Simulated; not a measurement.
Here is the system:

AlBiN2:
Space group P3m1 (No. 156); a = 3.2801 Å, b = 3.2801 Å, c = 6.5045 Å, α = 90.00°, β = 90.00°, γ = 120.00°

| atom | site | symmetry | x | y | z |
|---|---|---|---|---|---|
| Bi | 1b | 3m. | 0.3333 | 0.6667 | 0.9940 |
| N | 1b | 3m. | 0.3333 | 0.6667 | 0.4552 |
| Al | 1c | 3m. | 0.6667 | 0.3333 | 0.5083 |
| N | 1c | 3m. | 0.6667 | 0.3333 | 0.8125 |

This is the PBEsol-relaxed structure.

Q: All from the unnamed program at the PBEsol level (PAW), unless another level is named. Give the electronic character.

A: metallic (no gap).

Q: Next, the density of states at the Fermi level?

A: 0.10 states/eV per atom (mean over ±0.08 eV).

Q: Give the formation energy from the elements (no fitted shifts).

A: -0.14 eV/atom.

Q: And the gap with spin–orbit coupling?

A: none (metallic).

The start of the workflow was typed in or built on a structure type; neither database checked (COD, Materials Project) lists it. Its standing as an ambient phase is unchecked. Symmetry was held in the PBEsol relaxation; whether a distortion lowers the energy is not shown. The volume moved by 20 % from the start of the relaxation. The references are the lowest solids computed at this level, not always the standard phases (solids in place of the gases). Scalar-relativistic: spin–orbit coupling is off unless named, which matters more the heavier the elements.

Potentials: the earlier of the program's two PAW sets. The files were generated under PBE; for other functionals the program regenerates the frozen cores, and for LDA and PBEsol the local potential too.
